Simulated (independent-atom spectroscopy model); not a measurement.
## Ion backscattering of LiSm₂OsO₆

Material: LiSm₂OsO₆, density 8.072 g/cm³ (from a DFT-relaxed cell). Simulated ion backscattering from a thin film (Rutherford cross sections with L'Ecuyer screening, mean atomic weights, no energy loss or resonances); ideal resolution, and atoms about as light as the ion give no peak.

Conditions: 2 MeV ⁴He ions, scattering angle 160°.

```
energy (keV)  assignment  relative intensity  kinematic factor  cross section (b/sr)
         155          Li               0.055            0.0773               0.00575
         742           O                 4.5            0.3708                0.0780
        1804          Sm               100.0            0.9019                  5.22
        1843          Os                74.9            0.9216                  7.82
```

Q: How do the shares of the listed intensity compare with the atomic fractions?

A: Sm: 55.7 % of the intensity, 20.0 % of the atoms; Os: 41.7 % of the intensity, 10.0 % of the atoms; O: 2.5 % of the intensity, 60.0 % of the atoms; Li: 0.0 % of the intensity, 10.0 % of the atoms. The Rutherford cross section grows roughly as Z².
